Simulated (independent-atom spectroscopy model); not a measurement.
**X-ray reflectivity of Be / SiO₂**

Calculated: specular X-ray reflectivity by Parratt recursion with Névot-Croce roughness and Henke factors; no beam divergence or background; θ is the grazing angle of incidence, not 2θ. Photon energy 8047.8 eV; layers from the top.

```
layer  density (g/cm³)  thickness (nm)  roughness of its top (nm)
   Be              1.6            9.84                       0.58
 SiO₂              2.2       substrate                       0.61
```

(θ (°), log₁₀ R): (0.100, 0.00), (0.150, 0.00), (0.200, -0.02), (0.250, -1.88), (0.300, -3.09), (0.350, -2.42), (0.400, -2.35), (0.450, -2.45), (0.500, -2.65), (0.550, -2.94), (0.600, -3.36), (0.650, -3.96), (0.700, -4.51), (0.750, -4.19), (0.800, -3.94), (0.850, -3.86), (0.900, -3.90), (0.950, -4.05), (1.000, -4.29), (1.050, -4.67), (1.100, -5.22), (1.150, -5.53), (1.200, -5.20), (1.250, -4.97), (1.300, -4.89), (1.350, -4.93), (1.400, -5.07), (1.450, -5.31), (1.500, -5.68), (1.550, -6.20), (1.600, -6.40), (1.650, -6.09), (1.700, -5.89), (1.750, -5.82), (1.800, -5.87), (1.850, -6.01), (1.900, -6.25), (1.950, -6.63), (2.000, -7.11), (2.050, -7.25), (2.100, -6.99), (2.150, -6.81), (2.200, -6.76), (2.250, -6.81), (2.300, -6.96), (2.350, -7.22), (2.400, -7.58), (2.450, -8.03), (2.500, -8.15), (2.550, -7.92)

The reflectivity stays below one half from 0.25° on. Away from its ends the grid shows 6 minima deeper than 0.02 in log₁₀ R, and log₁₀ R is -7.9 at 2.55°.
